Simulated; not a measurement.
Level of theory: DFT, r²SCAN, scalar-relativistic, no spin polarisation; plane waves to 600 eV with PAW datasets, Γ-centred 10×10×10 mesh, 0.05 eV Gaussian smearing; PAW files: the program's generated set soft_2.

A compound XP has these computed properties.

```
Space group                                           : Pm-3m (No. 221)
Conventional cell                                     : a = 3.779 Å, b = 3.779 Å, c = 3.779 Å, α = 90.00°, β = 90.00°, γ = 90.00°
Volume                                                : 26.98 Å³/atom
Band gap                                              : zero (metallic)
Density of states at the Fermi level                  : 0.11 states/(eV·atom)
Bader charges                                         : X 1.77; P -1.77 e
f electrons (orthogonalised atomic orbitals)          : X 0.58
Formation energy from the elements (0 K, uncorrected) : -1.34 eV/atom
Bulk modulus (Birch–Murnaghan)                        : 70 GPa
Pressure derivative B0′                               : 4.1
```

Sites: X on 1a, P on 1b.

Task: Which element is X?
A. Ac
B. Pa
C. Th
D. Ra

Result: A. X is Ac, so the compound is AcP.

The structure was built from a prototype; whether the compound forms in it isn't claimed.

No spin–orbit coupling, a notable omission for heavy elements.

Time and hardware: 6 of the runs behind this (r2SCAN single point; inputs of 2 atoms) took 5.1 to 21 s of wall time each (median 5.9 s), on 2 threads of Arm Neoverse V2. Launch command: `dft run input.yaml --threads 2 --pin off --max-ram 3072MiB --backend cpu --events-out ev --progress --plain --runs-dir out`. The hosts were shared with other jobs. The program was a development build.
